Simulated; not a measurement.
Data:

KNbO3 (cubic perovskite)

```xyz
10
Lattice="8.0528 0.0000 0.0000 4.0264 4.0264 0.0000 0.0000 0.0000 4.0264" Properties=species:S:1:pos:R:3 pbc="T T T"
K      0.0000     0.0000     0.0000
K      4.0264     0.0000     0.0000
Nb    10.0660     2.0132     2.0132
Nb     6.0396     2.0132     2.0132
O      8.0528     2.0132     2.0132
O      4.0264     2.0132     2.0132
O     10.0660     2.0132     0.0000
O      6.0396     2.0132     0.0000
O      2.0132     0.0000     2.0132
O      6.0396     0.0000     2.0132
```

The atoms are displaced by Q × the pattern below (from a DFPT mode at M = (0.5, 0.5, 0.0), largest move 1; Q in Å), at fixed cell. It is one choice among 2 degenerate patterns. (q is in reciprocal vectors of the primitive cell; the cell shown is doubled to hold the pattern.)

```csv
atom,x,y,z
K1,0.000,-1.000,0.000
K2,0.000,1.000,0.000
Nb3,-0.224,0.000,0.000
Nb4,0.224,0.000,0.000
O7,-0.250,0.000,0.000
O8,0.250,0.000,0.000
```

Atoms not listed stay in place.

Calculation: PBE (plane waves to 420 eV, PAW, scalar-relativistic). k mesh 8×8×8 (Γ-centred), Fermi-Dirac smearing 0.05 eV. E stands for the smeared free energy. KNbO3 is run without spin polarisation. KNbO3 was relaxed with its symmetry unable to fall. This is a high-temperature form of KNbO3. The zero of ΔE is the undisplaced structure.

The scan covers Q from -0.280 to 0.280 Å in 13 points.

**Question.** Is this a single well or a double well?

**Answer.** A single well with its minimum at or next to zero displacement.

**Question.** Which space group does the distorted structure have?

**Answer.** Cmmm (No. 65), lowered from Pm-3m.

**Question.** What is the energy change at Q = 0.280 Å?

**Answer.** 305 meV/cell.

**Question.** What harmonic wavenumber does the curvature at Q = 0 give?

**Answer.** 151 cm⁻¹.

(A displaced cell: forces are minus the slopes of the energy, force constants its curvatures, and phonons follow from these.)
